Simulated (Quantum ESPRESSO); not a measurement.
PSiF3O3, finding a planted mistake in a log

Computed values, not a measurement. The program is pw.x of Quantum ESPRESSO 7.5 (plane-wave density functional theory). The cell is made up: 8 atoms on a quartz lattice with one site empty, with randomly drawn elements, strain and displacements, not relaxed. PseudoDojo standard norm-conserving files (v0.5 for PBE, v0.4.1 for LDA and PBEsol) set the functional; there is no spin polarisation, spin-orbit coupling or dispersion term, and the masses in the input are unused placeholders.

Intended input:

```
&control calculation='scf', pseudo_dir='./dojo.nc.sr.pbe.v0_5.standard.upf', outdir='./o', disk_io='low', tprnfor=.true., tstress=.true. /
&system ibrav=0, nat=8, ntyp=4, nbnd=30, ecutwfc=84.00895049, nosym=.true., tot_charge=0,
 occupations='smearing', smearing='fd', degauss=0.0018374661
/
&electrons conv_thr=7.350e-09, electron_maxstep=60, /
ATOMIC_SPECIES
F 1.0 F.upf
O 1.0 O.upf
P 1.0 P.upf
Si 1.0 Si.upf
CELL_PARAMETERS angstrom
5.0185 0.0008 -0.0255
-2.5085 4.315 0.0218
-0.0283 0.0116 5.6464
ATOMIC_POSITIONS angstrom
P -1.2178 1.9534 1.8864
Si 1.3057 2.3612 0.0437
F 1.3699 1.1824 4.4096
O 3.3502 0.6118 2.5683
O 2.8394 2.5402 0.6511
F 0.2689 1.7902 1.2239
O -1.081 3.1195 3.0702
F 0.7691 3.6666 4.9574
K_POINTS automatic
5 5 4 1 1 1
```

The log is shortened where brackets say so; the opening notice, blank lines, dates and the lines on written files are dropped, and the path of the files is cut. It prints rydbergs, bohrs and kilobars, and counts compression as positive stress. Where no state is partly filled, the Fermi energy that it prints is only some level between the filled and the empty states on the mesh, and need not lie in the true gap.

Log of the intended run:

```
     Program PWSCF v.7.5
     Parallel version (MPI & OpenMP), running on       4 processor cores
     Number of MPI processes:                 4
     Threads/MPI process:                     1
     [start-up lines left out]
     bravais-lattice index     =            0
     lattice parameter (alat)  =       9.4837  a.u.
     unit-cell volume          =     825.1830 (a.u.)^3
     number of atoms/cell      =            8
     number of atomic types    =            4
     number of electrons       =        48.00
     number of Kohn-Sham states=           30
     kinetic-energy cutoff     =      84.0090  Ry
     charge density cutoff     =     336.0358  Ry
     scf convergence threshold =      7.3E-09
     mixing beta               =       0.7000
     number of iterations used =            8  plain     mixing
     Exchange-correlation= PBE
                           (   1   4   3   4   0   0   0)
     [axes and pseudopotential details left out]
   Cartesian axes
     site n.     atom                  positions (alat units)
         1        P      tau(   1) = (  -0.2426590   0.3892348   0.3758844  )
         2        Si     tau(   2) = (   0.2601740   0.4704931   0.0087077  )
         3        F      tau(   3) = (   0.2729665   0.2356052   0.8786576  )
         4        O      tau(   4) = (   0.6675614   0.1219074   0.5117599  )
         5        O      tau(   5) = (   0.5657793   0.5061606   0.1297383  )
         6        F      tau(   6) = (   0.0535811   0.3567155   0.2438745  )
         7        O      tau(   7) = (  -0.2154002   0.6215920   0.6117685  )
         8        F      tau(   8) = (   0.1532510   0.7306073   0.9878123  )
     number of k points=    50  Fermi-Dirac smearing, width (Ry)=  0.0018
                       cart. coord. in units 2pi/alat
        k(    1) = (   0.1005388   0.1741907   0.1112470), wk =   0.0400000
        k(    2) = (   0.1016680   0.1737245   0.3334556), wk =   0.0400000
     [further k points left out]
     Dense  grid:    85861 G-vectors     FFT dimensions: (  60,  60,  64)
     Estimated max dynamical RAM per process >     172.56 MB
     Estimated total dynamical RAM >     627.37 MB
     Initial potential from superposition of free atoms
     starting charge      47.9992, renormalised to      48.0000
     Starting wfcs are   32 randomized atomic wfcs
     total cpu time spent up to now is        4.5 secs
     per-process dynamical memory:   134.8 Mb
     Self-consistent Calculation
     iteration #  1     ecut=    84.01 Ry     beta= 0.70
     Davidson diagonalization with overlap
     ethr =  1.00E-02,  avg # of iterations =  3.0
     total cpu time spent up to now is       13.2 secs
     total energy              =    -268.52932442 Ry
     estimated scf accuracy    <       2.15325224 Ry
     iteration #  2     ecut=    84.01 Ry     beta= 0.70
     Davidson diagonalization with overlap
     ethr =  4.49E-03,  avg # of iterations =  3.1
     total cpu time spent up to now is       21.5 secs
     total energy              =    -267.61130341 Ry
     estimated scf accuracy    <       9.55168211 Ry
     [iterations 3 to 11 left out]
     iteration # 12     ecut=    84.01 Ry     beta= 0.70
     Davidson diagonalization with overlap
     ethr =  5.26E-10,  avg # of iterations =  2.7
     total cpu time spent up to now is       96.0 secs
     total energy              =    -269.57506342 Ry
     estimated scf accuracy    <       0.00000007 Ry
     iteration # 13     ecut=    84.01 Ry     beta= 0.70
     Davidson diagonalization with overlap
     ethr =  1.41E-10,  avg # of iterations =  2.0
     total cpu time spent up to now is      102.7 secs
     End of self-consistent calculation
     [lines on levels left out]
     the Fermi energy is     3.1026 ev
!    total energy              =    -269.57506344 Ry
     estimated scf accuracy    <          6.4E-09 Ry
     smearing contrib. (-TS)   =      -0.00000000 Ry
     internal energy E=F+TS    =    -269.57506344 Ry
     The total energy is F=E-TS. E is the sum of the following terms:
     one-electron contribution =    -152.90051903 Ry
     hartree contribution      =      99.09742869 Ry
     xc contribution           =     -65.33324823 Ry
     ewald contribution        =    -150.43872487 Ry
     convergence has been achieved in  13 iterations
     Forces acting on atoms (cartesian axes, Ry/au):
     atom    1 type  3   force =    -0.26142509    0.06608560    0.44975003
     atom    2 type  4   force =     0.13202723   -0.06218587   -0.20342783
     atom    3 type  1   force =    -0.03045910    0.10251347    0.14430177
     atom    4 type  2   force =     0.06983971    0.10663176   -0.16457961
     atom    5 type  2   force =    -0.01746116   -0.02393064   -0.00830773
     atom    6 type  1   force =     0.10865366   -0.02512768   -0.06535296
     atom    7 type  2   force =    -0.00440676   -0.14461874   -0.20653124
     atom    8 type  1   force =     0.00323150   -0.01936790    0.05414757
     Total force =     0.705565     Total SCF correction =     0.000109
     Computing stress (Cartesian axis) and pressure
          total   stress  (Ry/bohr**3)                   (kbar)     P=      -81.39
   0.00028693  -0.00001397  -0.00035873           42.21       -2.06      -52.77
  -0.00001397  -0.00087111  -0.00038642           -2.06     -128.14      -56.84
  -0.00035873  -0.00038642  -0.00107555          -52.77      -56.84     -158.22
     init_run     :      4.05s CPU      4.33s WALL (       1 calls)
     electrons    :     97.15s CPU     98.27s WALL (       1 calls)
     forces       :      1.55s CPU      1.60s WALL (       1 calls)
     stress       :      4.40s CPU      4.41s WALL (       1 calls)
     [timing details left out]
     PWSCF        :   1m47.35s CPU   1m48.90s WALL
     JOB DONE.
```

A second run was made from an input with one planted mistake. Its log:

```
     Program PWSCF v.7.5
     Parallel version (MPI & OpenMP), running on       4 processor cores
     Number of MPI processes:                 4
     Threads/MPI process:                     1
     [start-up lines left out]
     bravais-lattice index     =            0
     lattice parameter (alat)  =       9.4837  a.u.
     unit-cell volume          =     825.1830 (a.u.)^3
     number of atoms/cell      =            8
     number of atomic types    =            4
     number of electrons       =        48.00
     number of Kohn-Sham states=           30
     kinetic-energy cutoff     =      84.0090  Ry
     charge density cutoff     =     336.0358  Ry
     scf convergence threshold =      7.3E-09
     mixing beta               =       0.7000
     number of iterations used =            8  plain     mixing
     Exchange-correlation= PBE
                           (   1   4   3   4   0   0   0)
     [axes and pseudopotential details left out]
   Cartesian axes
     site n.     atom                  positions (alat units)
         1        P      tau(   1) = (  -0.2426590   0.3892348   0.3758844  )
         2        Si     tau(   2) = (   0.2601740   0.4704931   0.0087077  )
         3        F      tau(   3) = (   0.2729665   0.2356052   0.8786576  )
         4        O      tau(   4) = (   0.6675614   0.1219074   0.5117599  )
         5        O      tau(   5) = (   0.5657793   0.5061606   0.1297383  )
         6        F      tau(   6) = (   0.0535811   0.3567155   0.2438745  )
         7        O      tau(   7) = (  -0.2154002   0.6215920   0.6117685  )
         8        F      tau(   8) = (   0.1532510   0.7306073   0.9878123  )
     number of k points=     4  Fermi-Dirac smearing, width (Ry)=  0.0018
                       cart. coord. in units 2pi/alat
        k(    1) = (   0.2510647   0.4355933   0.2225654), wk =   0.5000000
        k(    2) = (   0.2488064   0.4365257  -0.2218517), wk =   0.5000000
     [further k points left out]
     Dense  grid:    85861 G-vectors     FFT dimensions: (  60,  60,  64)
     Estimated max dynamical RAM per process >     108.71 MB
     Estimated total dynamical RAM >     371.95 MB
     Initial potential from superposition of free atoms
     starting charge      47.9992, renormalised to      48.0000
     Starting wfcs are   32 randomized atomic wfcs
     total cpu time spent up to now is        2.3 secs
     per-process dynamical memory:    84.1 Mb
     Self-consistent Calculation
     iteration #  1     ecut=    84.01 Ry     beta= 0.70
     Davidson diagonalization with overlap
     ethr =  1.00E-02,  avg # of iterations =  3.0
     total cpu time spent up to now is        3.0 secs
     total energy              =    -268.52993432 Ry
     estimated scf accuracy    <       2.15242600 Ry
     iteration #  2     ecut=    84.01 Ry     beta= 0.70
     Davidson diagonalization with overlap
     ethr =  4.48E-03,  avg # of iterations =  3.0
     total cpu time spent up to now is        3.8 secs
     total energy              =    -267.63619326 Ry
     estimated scf accuracy    <       9.42698201 Ry
     [iterations 3 to 11 left out]
     iteration # 12     ecut=    84.01 Ry     beta= 0.70
     Davidson diagonalization with overlap
     ethr =  3.50E-10,  avg # of iterations =  4.2
     total cpu time spent up to now is       10.4 secs
     total energy              =    -269.57468562 Ry
     estimated scf accuracy    <       0.00000009 Ry
     iteration # 13     ecut=    84.01 Ry     beta= 0.70
     Davidson diagonalization with overlap
     ethr =  1.94E-10,  avg # of iterations =  2.0
     total cpu time spent up to now is       10.9 secs
     End of self-consistent calculation
     [lines on levels left out]
     the Fermi energy is     3.5781 ev
!    total energy              =    -269.57468564 Ry
     estimated scf accuracy    <          5.8E-09 Ry
     smearing contrib. (-TS)   =      -0.00000000 Ry
     internal energy E=F+TS    =    -269.57468564 Ry
     The total energy is F=E-TS. E is the sum of the following terms:
     one-electron contribution =    -152.90111483 Ry
     hartree contribution      =      99.09917881 Ry
     xc contribution           =     -65.33402475 Ry
     ewald contribution        =    -150.43872487 Ry
     convergence has been achieved in  13 iterations
     Forces acting on atoms (cartesian axes, Ry/au):
     atom    1 type  3   force =    -0.26203697    0.06586967    0.45143267
     atom    2 type  4   force =     0.13200360   -0.06300465   -0.20368264
     atom    3 type  1   force =    -0.03050624    0.10264704    0.14439119
     atom    4 type  2   force =     0.07052731    0.10720299   -0.16487537
     atom    5 type  2   force =    -0.01816319   -0.02362841   -0.00859384
     atom    6 type  1   force =     0.10971069   -0.02497077   -0.06616556
     atom    7 type  2   force =    -0.00466471   -0.14463403   -0.20712762
     atom    8 type  1   force =     0.00312952   -0.01948184    0.05462118
     Total force =     0.707712     Total SCF correction =     0.000126
     Computing stress (Cartesian axis) and pressure
          total   stress  (Ry/bohr**3)                   (kbar)     P=      -81.56
   0.00028476  -0.00001387  -0.00035861           41.89       -2.04      -52.75
  -0.00001387  -0.00086876  -0.00038256           -2.04     -127.80      -56.28
  -0.00035861  -0.00038256  -0.00107933          -52.75      -56.28     -158.78
     init_run     :      1.97s CPU      2.06s WALL (       1 calls)
     electrons    :      8.53s CPU      8.67s WALL (       1 calls)
     forces       :      0.37s CPU      0.40s WALL (       1 calls)
     stress       :      0.61s CPU      0.61s WALL (       1 calls)
     [timing details left out]
     PWSCF        :     11.67s CPU     11.98s WALL
     JOB DONE.
```

Question: what was wrong in the second input?

Answer: the k-point mesh is too coarse. The input lines that differ, file-writing options aside:

```
- 5 5 4 1 1 1
+ 2 2 2 1 1 1
```

|  | intended run | run with the mistake |
| --- | --- | --- |
| free energy (eV) | -3667.756 | -3667.750 |
| smearing term -TS (eV) | 0.0000 | 0.0000 |
| pressure (GPa) | -8.14 | -8.16 |
| largest force component (eV/Å) | 11.564 | 11.607 |
| largest change of a force component (eV/Å) |  | 0.043 |
| iterations | 13 | 13 |

For scale, a rerun of the intended cell at 1437 eV and a 7 x 7 x 6 mesh moved values by no more than 0.003 eV in energy, 0.03 GPa in stress and 0.002 eV/Å in force.